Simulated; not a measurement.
YN (rock salt)

```
CELL_PARAMETERS angstrom
      0.00000     2.42808     2.42808
      2.42808     0.00000     2.42808
      2.42808     2.42808     0.00000
ATOMIC_POSITIONS crystal
  Y  0.00000 0.00000 0.00000
  N  0.50000 0.50000 0.50000
```

This relaxed cell (volume V₀) is scaled evenly in all directions, its shape held. Symmetry pins the atoms to their sites.

These are PBEsol (plane waves to 420 eV, PAW, scalar-relativistic) values and carry that method's errors. k mesh 12×12×12 (Γ-centred), Fermi-Dirac smearing 0.05 eV. Energies are smeared free energies. Compression counts positive. The relaxation of YN began in P3_121 and ended in this group. YN is run without spin polarisation. YN was relaxed with its symmetry unable to fall. The zero of ΔE is the relaxed starting cell.

| V (Å³/atom) | ΔE (meV/atom) |
|---|---|
| 13.456 | 30.6 |
| 13.599 | 20.9 |
| 13.742 | 13.1 |
| 13.885 | 7.3 |
| 14.029 | 3.2 |
| 14.172 | 0.8 |
| 14.315 | 0.0 |
| 14.458 | 0.7 |
| 14.601 | withheld |
| 14.744 | 6.5 |
| 14.888 | 11.4 |
| 15.031 | 17.6 |
| 15.174 | 24.9 |

**Question.** Fit a third-order Birch-Murnaghan form (E₀, V₀, B₀, B₀′ free) to the given rows and predict ΔE at V = 14.601.

**Answer.** Least squares on the 12 given rows: ΔE = E₀ + (9V₀B₀/16)·y²·[2 + (B₀′ − 4)y], y = (V₀/V)^(2/3) − 1, with V₀ = 14.316 Å³/atom, B₀ = 171.1 GPa (160.2 GPa = 1 eV/Å³; the term in eV is multiplied by 1000), B₀′ = 4.00, E₀ = -0.01 meV/atom; root-mean-square residual 0.03 meV/atom. At 14.601 the fit gives 2.9 meV/atom; the calculation gives 3.0 meV/atom, so the interpolation is off by -0.1 (-3.3 %). For the pressure the fit gives -3.2 GPa against the computed -3.3 GPa.

(Under strain, the slope of the energy per volume gives the stress and its curvature an elastic modulus.)
